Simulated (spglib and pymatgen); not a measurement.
Space group Pa-3 (No. 205); a = b = c = 5.972 Å, α = β = γ = 90.00°

```json
[
 {"atom": "Ru", "site": "4a", "symmetry": ".-3.", "x": "0.0000", "y": "0.0000", "z": "0.0000"},
 {"atom": "Se", "site": "8c", "symmetry": ".3.", "x": "0.3806", "y": "0.3806", "z": "0.3806"}
]
```

All Se atoms are moved by 0.15 Å along [110], the rest is kept.

Q: What space group results, and how do the sites split?

A: Monoclinic, point group m (order 2, from 24), Pearson symbol mP12. (No energy is implied.) Sites in one of the equivalent settings:

Space group Pc (No. 7); a = b = c = 5.972 Å, α = β = γ = 90.00°

```tsv
atom	site	symmetry	x	y	z
Ru	2a	1	0.5000	0.7500	0.5000
Ru	2a	1	0.0000	0.7500	0.0000
Se	2a	1	0.1372	0.6306	0.3983
Se	2a	1	0.8983	0.1306	0.1372
Se	2a	1	0.3983	0.1306	0.3983
Se	2a	1	0.6372	0.3694	0.6372
```

The structure is the DFT-relaxed one (GGA, GGA+U or r2SCAN) of Materials Project entry mp-1922. By spglib and pymatgen, symprec 0.01 Å.
